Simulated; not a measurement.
A run. Input:

Input:
```yaml
crystal:
  lattice:
    - [0.0, 2.5875179198, 2.5875179198]
    - [2.5875179198, 0.0, 2.5875179198]
    - [2.5875179198, 2.5875179198, 0.0]
  atoms:
    - { symbol: Ir, position: [0.0, 0.0, 0.0] }
    - { symbol: Mo, position: [0.5, 0.5, 0.5] }
kpoints:
  mp_grid: { grid: [14, 14, 14] }
basis: { xc_grid: 2 }
hamiltonian:
  xc: pbe
  pseudopotentials: { paw: { folder: ./paw }, kind: paw }
scf:
  occupations: { method: gaussian, width: 0.1 }
relax:
  f_tol: 0.01
  max_steps: 60
  cell: { stress_tol: 0.015 }
output: { eigenvalues: true }
```

Output (shortened):

```
Pseudopotential: Ir, paw, valence charge 17
Pseudopotential: Mo, paw, valence charge 14
Functional definition: PBE
Crystal: 2 atoms, lattice volume = 34.648 Å³
Basis set: ecut = 420 eV, 645 PW (Γ), exchange–correlation on 50×50×50 points (8 copies of the dense FFT grid, shifted against one another)
Bands: 20, of which v1, the nominal top of the filled ones, is band 16 counted from 1 (15 counted from 0)
Symmetry: 48 space group operations
Space group: Fm-3m (ITA 225), of the structure as read, at distance tolerance 3.3e-5 Å
k-points: 104 of 2744
SCF 1 converged in 9 iterations: F = -16891.383880 eV  dr2 = 7.88e-8
relax step   1: F+E_penalty+E_count = -16891.38387960 eV  Δ(F+E_penalty+E_count) = +0.000e0 eV  max|allowed force component| = 0.0 eV/Å  Δτ_max = 0.0000 Å  P = +0.065 GPa  Ω = 34.648 Å³  (9 SCF iters, dr2 threshold 1.00e-7 eV, accepted)
Crystal: 2 atoms, lattice volume = 34.671 Å³
SCF 2 converged in 7 iterations: F = -16891.383870 eV  dr2 = 1.27e-14
relax step   2: F+E_penalty+E_count = -16891.38387020 eV  Δ(F+E_penalty+E_count) = +9.396e-6 eV  max|allowed force component| = 0.0 eV/Å  Δτ_max = 0.0000 Å  P = -0.086 GPa  Ω = 34.671 Å³  energy of the carried Pulay correction = -7.794e-6 eV  (7 SCF iters, …
Crystal: 2 atoms, lattice volume = 34.658 Å³
SCF 3 converged in 9 iterations: F = -16891.383878 eV  dr2 = 1.69e-17
relax step   3: F+E_penalty+E_count = -16891.38387826 eV  Δ(F+E_penalty+E_count) = +1.334e-6 eV  max|allowed force component| = 0.0 eV/Å  Δτ_max = 0.0000 Å  P = -0.001 GPa  Ω = 34.658 Å³  energy of the carried Pulay correction = -3.336e-6 eV  (9 SCF iters, accepted)
Crystal: 2 atoms, lattice volume = 34.658 Å³
SCF 4 converged in 8 iterations: F = -16891.383882 eV  dr2 = 3.67e-17
relax step   4: F+E_penalty+E_count = -16891.38388156 eV  Δ(F+E_penalty+E_count) = -3.297e-6 eV  max|allowed force component| = 0.0 eV/Å  Δτ_max = 0.0000 Å  P = -0.001 GPa  Ω = 34.658 Å³  stress off target by 7.90e-4 GPa  SCF on the basis re-selected at this …
SCF converged after 8 iterations
Stability not checked: this state was not tested for a lower state beside it, because too few of the mixer's solves of this state at the end of the SCF gave a …
Free energy (F): -16891.383882 eV
Harris-Foulkes:  -16891.383882 eV  (|F-HF|=3.64e-12)
Internal energy: -16891.370276 eV  (E = F + TS)
E sigma→0 (E₀):  -16891.377079 eV
Entropy (-TS):   -0.013605 eV (-6.803 meV/atom)
Fermi energy:    19.583079 eV
--- Per-component energies (eV) ---
  E_band       = -262.009647
  E_kinetic    = 960.095139
  E_local      = -2341.904368  (includes V_loc(G=0)·N_el)
  E_nonlocal   = 340.339155
  E_hartree    = 847.309466
  E_xc         = -404.670710
  E_vxc        = -473.942031  (∫ρ·V_xc dr)
  E_paw        = -12477.551001  (= ΣΔE_a)
  E_vpaw       = -441.216885  (= ΣTr[D̂ρ^β])
  E_aug_tail   = 0.000411  (compensation charges beyond the density's cutoff)
  E_ewald      = -3814.988368
  E_smearing   = -0.013605  (= −TS)
  E_closure    = 0.000000  (closes the sum)
  Σ components = -16891.383882   (vs F -16891.383882, Δ=0.00e0)
--- Forces (eV/Å), atoms counted from 1 ---
  atom   1  Ir     0.00000000     0.00000000     0.00000000
  atom   2  Mo     0.00000000     0.00000000     0.00000000
  max |Σ_I F_I| component: 0.0 eV/Å
--- Stress (GPa, compression-positive) ---
       -0.000790       0.000000       0.000000
        0.000000      -0.000790       0.000000
        0.000000       0.000000      -0.000790
  P = ⅓ Tr σ = -0.0008 GPa (-0.008 kbar)
--- Band table (eV; the first three rows and the last of 104) ---
  k-point 0: bands = ["-72.7827", "-42.0662", "-29.6405", "-29.6405", "-29.6405", "-16.0820", "-16.0820", "-16.0820", "11.3387", "14.0230", "14.0230", "14.6408", "14.6408", "14.6408", "21.7328", "21.7328", "21.7328", "24.0603", "24.0603", "27.5893"]
  k-point 1: bands = ["-72.7826", "-42.0661", "-29.6409", "-29.6406", "-29.6406", "-16.0881", "-16.0844", "-16.0844", "11.4582", "14.0956", "14.0956", "14.6468", "14.7113", "14.7113", "21.6116", "21.6499", "21.6499", "23.7514", "23.7514", "27.7743"]
  k-point 2: bands = ["-72.7825", "-42.0658", "-29.6419", "-29.6407", "-29.6407", "-16.1053", "-16.0909", "-16.0909", "11.8098", "14.3114", "14.3114", "14.6721", "14.9200", "14.9200", "21.2674", "21.4004", "21.4004", "22.9798", "22.9798", "28.1258"]
  k-point 103: bands = ["-72.7817", "-42.0592", "-29.6658", "-29.6617", "-29.6431", "-16.1472", "-16.1332", "-16.1244", "14.4710", "14.8201", "15.1475", "15.3107", "16.6575", "17.9721", "18.8339", "20.0163", "20.1005", "20.7119", "22.1436", "22.9538"]
--- Relaxed structure (3 steps of the walk, 2 accepted, 1 SCFs on fresh bases) ---
  F+E_penalty+E_count = -16891.38388156 eV   max|allowed force component| = 0.0 eV/Å   (the final SCF, on the basis selected at the relaxed cell)
  cell:  # Å, volume = 34.6581 Å³
    - [0.0, 2.5877647431668387, 2.5877647431668387]
    - [2.5877647431668387, 0.0, 2.5877647431668387]
    - [2.5877647431668387, 2.5877647431668387, 0.0]
  atoms:
    - { symbol: Ir, position: [1.6747487943830088e-47, -1.6747487943830088e-47, -2.1331010960036216e-47] }
    - { symbol: Mo, position: [0.5, 0.5, 0.5] }
```

Cost: about 18 core-seconds (a rough figure) on shared cores.

The start of the workflow was typed in or built on a structure type; neither database checked (COD, Materials Project) lists it. COD files the formula under space group No. 51, so this cell is another polymorph or a model. Whether it is the stable phase at ambient conditions was not checked. The PBE relaxation kept the symmetry of its start; its stability against distortions is not shown here. No spin polarisation was allowed. Its formation energy is positive at this level, so the cell may be metastable or incomplete. Scalar-relativistic: spin–orbit coupling is off unless named, which matters more the heavier the elements.

Potentials: the earlier of the program's two PAW sets.

The program is a plane-wave DFT code.
